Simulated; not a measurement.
Sc$_{4}$N$_{3}$O in space group Pm-3m (No. 221; Sc on 3c, Sc on 1a, O on 1b, N on 3d) at seven volumes, the unnamed program at the PBEsol level (PAW), scaled uniformly. One row is withheld.

```json
[
 {"V (Å³/atom)": "10.002", "P (GPa)": "?"},
 {"V (Å³/atom)": "10.332", "P (GPa)": "14.88"},
 {"V (Å³/atom)": "10.662", "P (GPa)": "6.86"},
 {"V (Å³/atom)": "10.992", "P (GPa)": "0.00"},
 {"V (Å³/atom)": "11.321", "P (GPa)": "-5.87"},
 {"V (Å³/atom)": "11.651", "P (GPa)": "-10.89"},
 {"V (Å³/atom)": "11.981", "P (GPa)": "-15.19"}
]
```

Problem. Fit the shown pressures and predict the withheld one.

Solution. Third-order Birch–Murnaghan: P = (3/2)B₀(x^(7/2) − x^(5/2))[1 + (3/4)(B′ − 4)(x − 1)] with x = (V₀/V)^(2/3). Least squares on the six rows gives V₀ = 10.992 Å³/atom, B₀ = 211.2 GPa, B′ = 4.20. At V = 10.002, x = 1.0649 and P = 24.31 GPa. The run itself gave 24.27 GPa.

The start of the workflow was typed in or built on a structure type; neither database checked (COD, Materials Project) lists it. Its standing as an ambient phase is unchecked. Symmetry was held in the PBEsol relaxation; whether a distortion lowers the energy is not shown. No spin polarisation was allowed.

Potentials: the earlier of the program's two PAW sets. The files were generated under PBE; for other functionals the program regenerates the frozen cores, and for LDA and PBEsol the local potential too.
